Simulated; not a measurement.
# ScGeO4: relaxation

The input file (plane waves):

```yaml
crystal:
  lattice:
    - [0.0302217, 4.90740867, -0.02179377]
    - [5.09501425, 0.0302217, -0.12662382]
    - [2.69930723, 2.49234201, -5.4540841]
  atoms:
    - { symbol: Ge, position: [0.975961, 0.985181, 0.031767] }
    - { symbol: Ge, position: [0.7434, 0.241593, 0.499824] }
    - { symbol: Sc, position: [0.499838, 0.511932, 0.005584] }
    - { symbol: Sc, position: [0.240616, 0.756281, 0.497943] }
    - { symbol: O, position: [0.244222, 0.375529, 0.832332] }
    - { symbol: O, position: [0.099166, 0.163793, 0.331783] }
    - { symbol: O, position: [0.904516, 0.810756, 0.830533] }
    - { symbol: O, position: [0.562988, 0.497544, 0.344388] }
    - { symbol: O, position: [0.47324, 0.899701, 0.672133] }
    - { symbol: O, position: [0.654776, 0.101203, 0.160127] }
    - { symbol: O, position: [0.842871, 0.460735, 0.654218] }
    - { symbol: O, position: [0.178118, 0.750357, 0.154745] }
kpoints:
  mp_grid: { grid: [4, 4, 4], shift: [0.5, 0.0, 0.5] }
magnetization:
  spin_polarized: false
scf:
  occupations: { method: fermi_dirac, width: 0.0191 }
  lower_state_search: "off"
hamiltonian:
  pseudopotentials: { kind: paw }
  xc: lda
basis:
  ecutwfc: 420
  fft_grid_basis: typed
relax:
  max_steps: 40
  cell: { p_target: 20.0 }
  f_tol: 0.03
output:
  forces: true
  stress: true
  eigenvalues: true
  populations: true
  elf: true
  write_potential: true
  volumetric_format: npy
  dos:
    e_range: [-12, 8]
    de: 0.05
    projected: { site_lists: { Ge: [Ge], O: [O], Sc: [Sc] } }
  bader: false
checkpoint:
  read: saved_state
```

The command:

```bash
dft run input.yaml --threads 2 --pin off --max-ram 3584MiB --backend cpu --events-out ev --progress --plain --runs-dir out
```

Origin of the cell: a known structure type with other elements, at an estimated volume, so it need not be a known compound.

The saved state is a converged single point of the same cell.

Output (shortened):

```
Pseudopotentials: kind: paw
Pseudopotential: Ge, paw, valence charge 14, recommended cutoff 420 eV (normal), Ge.paw
Pseudopotential: Sc, paw, valence charge 11, recommended cutoff 420 eV (normal), Sc.paw
Pseudopotential: O, paw, valence charge 6, recommended cutoff 420 eV (normal), O.paw
Functional definition: SPW92
  exchange = slater_x
  correlation = pw_c
Crystal: 12 atoms, lattice volume = 134.422 Å³
Basis set: ecut = 420 eV, 2631 PW (Γ)
Bands: 61, of which v1, the nominal top of the filled ones, is band 49 counted from 1 (48 counted from 0)
Symmetry: 1 space group operations
Space group: P1 (ITA 1), of the structure as read, at distance tolerance 5.1e-5 Å
k-points: 32 of 64 (time reversal used)
[… 9 lines left out …]
Initial density: read from a saved state, or passed on in memory by an earlier SCF of this step, an earlier step, the calling program or the single point that the run made first
Functional: x = slater, c = lda
SCF iter   1: F=—  HF=-17056.287071 eV  Δρ=1.41e-3  dr2=1.61e-3
SCF iter   2: F=—  HF=-17056.287487 eV  Δρ=5.07e-4  dr2=3.82e-4
SCF iter   3: F=—  HF=-17056.287468 eV  Δρ=4.02e-4  dr2=2.78e-4
SCF iter   4: F=—  HF=-17056.287435 eV  Δρ=2.06e-4  dr2=6.81e-5
SCF iter   5: F=—  HF=-17056.287434 eV  Δρ=6.80e-5  dr2=6.75e-6
SCF iter   6: F=—  HF=-17056.287433 eV  Δρ=2.50e-5  dr2=1.08e-6
SCF iter   7: F=—  HF=-17056.287433 eV  Δρ=1.64e-5  dr2=4.81e-7
SCF iter   8: F=—  HF=-17056.287433 eV  Δρ=1.01e-5  dr2=1.83e-7
SCF iter   9: F=-17056.287433 eV  HF=-17056.287433 eV  Δρ=5.42e-6  dr2=4.71e-8
relax step   1: F+E_penalty+E_count = -17056.287433 eV  Δ(F+E_penalty+E_count) = +0.000e0 eV  max|allowed force component| = 3.222e0 eV/Å  Δτ_max = 0.0000 Å  P = -15.526 GPa  Ω = 134.422 Å³ […]
relax step   2: F+E_penalty+E_count = -17057.568690 eV  Δ(F+E_penalty+E_count) = -1.281e0 eV  max|allowed force component| = 2.916e0 eV/Å  Δτ_max = 0.0642 Å  P = +3.675 GPa  Ω = 118.962 Å³  e […]
relax step   3: F+E_penalty+E_count = -17057.425322 eV  Δ(F+E_penalty+E_count) = +1.434e-1 eV  max|allowed force component| = 4.108e-1 eV/Å  Δτ_max = 0.2000 Å  P = +21.228 GPa  Ω = 109.463 Å³ […]
relax step   4: F+E_penalty+E_count = -17057.698790 eV  Δ(F+E_penalty+E_count) = -2.735e-1 eV  max|allowed force component| = 8.629e-2 eV/Å  Δτ_max = 0.1216 Å  P = +19.655 GPa  Ω = 110.743 Å³ […]
relax step   5: F+E_penalty+E_count = -17057.623805 eV  Δ(F+E_penalty+E_count) = +7.499e-2 eV  max|allowed force component| = 6.409e-2 eV/Å  Δτ_max = 0.0174 Å  P = +21.041 GPa  Ω = 109.957 Å³ […]
relax step   6: F+E_penalty+E_count = -17057.630369 eV  Δ(F+E_penalty+E_count) = -6.564e-3 eV  max|allowed force component| = 1.072e-1 eV/Å  Δτ_max = 0.0261 Å  P = +20.288 GPa  Ω = 110.029 Å³ […]
relax step   7: F+E_penalty+E_count = -17057.670090 eV  Δ(F+E_penalty+E_count) = -4.629e-2 eV  max|allowed force component| = 3.305e-2 eV/Å  Δτ_max = 0.0142 Å  P = +19.980 GPa  Ω = 110.290 Å³ […]
relax step   8: F+E_penalty+E_count = -17057.669120 eV  Δ(F+E_penalty+E_count) = +9.705e-4 eV  max|allowed force component| = 2.481e-2 eV/Å  Δτ_max = 0.0055 Å  P = +20.005 GPa  Ω = 110.280 Å³ […]
relax step   9: F+E_penalty+E_count = -17057.672930 eV  Δ(F+E_penalty+E_count) = -3.810e-3 eV  max|allowed force component| = 3.491e-2 eV/Å  Δτ_max = 0.0037 Å  P = +19.910 GPa  Ω = 110.312 Å³ […]
relax step  10: F+E_penalty+E_count = -17057.668288 eV  Δ(F+E_penalty+E_count) = +4.641e-3 eV  max|allowed force component| = 1.905e-2 eV/Å  Δτ_max = 0.0035 Å  P = +20.026 GPa  Ω = 110.271 Å³ […]
relax step  11: F+E_penalty+E_count = -17057.669006 eV  Δ(F+E_penalty+E_count) = -7.179e-4 eV  max|allowed force component| = 4.461e-2 eV/Å  Δτ_max = 0.0044 Å  P = +19.992 GPa  Ω = 110.278 Å³ […]
relax step  12: F+E_penalty+E_count = -17057.668838 eV  Δ(F+E_penalty+E_count) = -5.503e-4 eV  max|allowed force component| = 3.383e-3 eV/Å  Δτ_max = 0.0021 Å  P = +20.004 GPa  Ω = 110.275 Å³ […]
relax step  13: F+E_penalty+E_count = -17057.605368 eV  Δ(F+E_penalty+E_count) = +6.347e-2 eV  max|allowed force component| = 3.443e-3 eV/Å  Δτ_max = 0.0000 Å  P = +18.965 GPa  Ω = 110.275 Å³  stress off target by 1.13e0 GPa […]
relax step  14: F+E_penalty+E_count = -17057.504064 eV  Δ(F+E_penalty+E_count) = +1.013e-1 eV  max|allowed force component| = 4.007e-2 eV/Å  Δτ_max = 0.0028 Å  P = +21.228 GPa  Ω = 109.418 Å³ […]
relax step  15: F+E_penalty+E_count = -17057.564354 eV  Δ(F+E_penalty+E_count) = +4.101e-2 eV  max|allowed force component| = 4.782e-3 eV/Å  Δτ_max = 0.0013 Å  P = +19.900 GPa  Ω = 109.915 Å³ […]
relax step  16: F+E_penalty+E_count = -17057.557634 eV  Δ(F+E_penalty+E_count) = +6.721e-3 eV  max|allowed force component| = 2.556e-3 eV/Å  Δτ_max = 0.0012 Å  P = +20.016 GPa  Ω = 109.857 Å³ […]
relax step  17: F+E_penalty+E_count = -17057.554491 eV  Δ(F+E_penalty+E_count) = +3.142e-3 eV  max|allowed force component| = 2.629e-3 eV/Å  Δτ_max = 0.0000 Å  P = +19.984 GPa  Ω = 109.857 Å³  stress off target by 7.40e-2 GPa […]
relax step  18: F+E_penalty+E_count = -17057.551737 eV  Δ(F+E_penalty+E_count) = +2.754e-3 eV  max|allowed force component| = 1.876e-3 eV/Å  Δτ_max = 0.0009 Å  P = +20.019 GPa  Ω = 109.833 Å³ […]
relax step  19: F+E_penalty+E_count = -17057.551558 eV  Δ(F+E_penalty+E_count) = +1.798e-4 eV  max|allowed force component| = 1.871e-3 eV/Å  Δτ_max = 0.0000 Å  P = +20.018 GPa  Ω = 109.833 Å³  stress off target by 3.90e-2 GPa […]
SCF 19 converged in 8 iterations: F = -17057.551558 eV  dr2 = 1.55e-14
basis re-selected at this cell: Δ(F+E_penalty+E_count) = +1.798e-4 eV, ΔP = -0.001 GPa vs the last step (what re-selecting the basis moved, of the pressure what is left beyond the Pulay corre […]
SCF converged after 8 iterations
Free energy (F): -17057.551558 eV
Harris-Foulkes:  -17057.551558 eV  (|F-HF|=3.64e-12)
Internal energy: -17057.541332 eV  (E = F + TS)
E sigma→0 (E₀):  -17057.546445 eV
Entropy (-TS):   -0.010226 eV (-0.852 meV/atom)
Fermi energy:    10.116986 eV
--- Per-component energies (eV) ---
  E_band       = -370.398885
  E_kinetic    = 2170.575793
  E_local      = -7800.265039  (includes V_loc(G=0)·N_el)
  E_nonlocal   = 1425.831662
  E_hartree    = 3080.285374
  E_xc         = -945.453384
  E_vxc        = -1145.385695  (∫ρ·V_xc dr)
  E_paw        = -6892.244912  (= ΣΔE_a)
  E_vpaw       = -1181.747041  (= ΣTr[D̂ρ^β])
  E_aug_tail   = 0.020689  (compensation charges beyond the density's cutoff)
  E_ewald      = -8101.493384
  E_core_change = 5.201870  (= ΣΔE_core)
  E_smearing   = -0.010226  (= −TS)
  Σ components = -17057.551558   (vs F -17057.551558, Δ=0.00e0)
--- Forces (eV/Å), atoms counted from 1 ---
  atom   1  Ge    -0.000133     0.000075    -0.000702
  atom   2  Ge    -0.000014    -0.000874     0.000871
  atom   3  Sc     0.000575     0.000229    -0.000272
  atom   4  Sc    -0.000632    -0.000455     0.000537
  atom   5  O      0.001411     0.001285    -0.001110
  atom   6  O     -0.000770     0.000116    -0.001541
  atom   7  O     -0.001082    -0.000152    -0.001002
  atom   8  O      0.000594     0.000002    -0.001871
  atom   9  O     -0.001399    -0.001117     0.000956
  atom  10  O      0.001016     0.000209     0.001533
  atom  11  O      0.000998     0.000400     0.000984
  atom  12  O     -0.000568     0.000289     0.001619
  max |Σ_I F_I| component: 6.35e-6 eV/Å
--- Stress (GPa, compression-positive) ---
       20.038795       0.001503       0.001924
        0.001503      20.025194       0.000434
        0.001924       0.000434      19.988764
  P = ⅓ Tr σ = 20.0176 GPa (200.176 kbar)
--- Relaxed structure (16 steps of the walk, 13 accepted, 3 SCFs on fresh bases) ---
  F+E_penalty+E_count = -17057.551558 eV   max|allowed force component| = 1.871e-3 eV/Å   (the final SCF, on the basis selected at the relaxed cell)
  cell:  # Å, volume = 109.8334 Å³
    - [0.005641, 4.760731, -0.000647]
    - [4.730948, 0.006070, 0.003006]
    - [2.370864, 2.385418, -4.875374]
  atoms:
    - { symbol: Ge, position: [0.993870, 1.005035, 0.000297] }
    - { symbol: Ge, position: [0.742761, 0.254065, 0.502280] }
    - { symbol: Sc, position: [0.493412, 0.504869, 0.000977] }
    - { symbol: Sc, position: [0.243213, 0.754232, 0.501589] }
    - { symbol: O, position: [0.266121, 0.352439, 0.822371] }
    - { symbol: O, position: [0.091414, 0.162325, 0.322116] }
    - { symbol: O, position: [0.899435, 0.835733, 0.822370] }
    - { symbol: O, position: [0.574749, 0.525830, 0.321752] }
    - { symbol: O, position: [0.470498, 0.906669, 0.680190] }
    - { symbol: O, position: [0.645189, 0.096758, 0.180435] }
    - { symbol: O, position: [0.837181, 0.423400, 0.680187] }
    - { symbol: O, position: [0.161869, 0.733250, 0.180815] }
--- Löwdin populations: 12 sites ---
  site symbol       q [e]
     0     Ge     12.5142
     1     Ge     12.5142
     2     Sc      9.8984
     3     Sc      9.8984
     4      O      6.6008
     5      O      6.5957
     6      O      6.6001
     7      O      6.5961
     8      O      6.6008
     9      O      6.5957
    10      O      6.6001
    11      O      6.5961
  spilling = 0.003973 (of n_electrons = 98.000000)
```

The starting structure.

Space group P1 (No. 1); the run's cell has a = 4.908 Å, b = 5.097 Å, c = 6.576 Å, α = 64.33°, β = 67.34°, γ = 89.30°. Shortest distances: Ge–O 1.68 Å, O–Sc 2.08 Å, O–O 2.50 Å, Ge–Sc 3.45 Å, Ge–Ge 3.53 Å.

The relaxed structure.

Space group C2/c (No. 15); the run's cell has a = 4.761 Å, b = 4.731 Å, c = 5.923 Å, α = 66.40°, β = 66.21°, γ = 89.86°. Shortest distances: Ge–O 1.74 Å, O–Sc 2.08 Å, O–O 2.46 Å, Ge–Sc 3.35 Å, Sc–Sc 3.40 Å, Ge–Ge 3.40 Å.

| Item | Value |
| --- | --- |
| Enthalpy lowered by | 361.1 meV/atom |
| Volume change | -18.29 % |
| Final pressure | 20.02 GPa |
| Relaxation steps listed | 19 |
| Gap on the mesh | none (metal) |

Caveats: no spin, though holes on the anions or broken bonds may carry moments; the k mesh is coarse if the cell is a metal.

It ran for 570 s of wall time on 2 CPU thread(s) of a shared host, from a saved density.
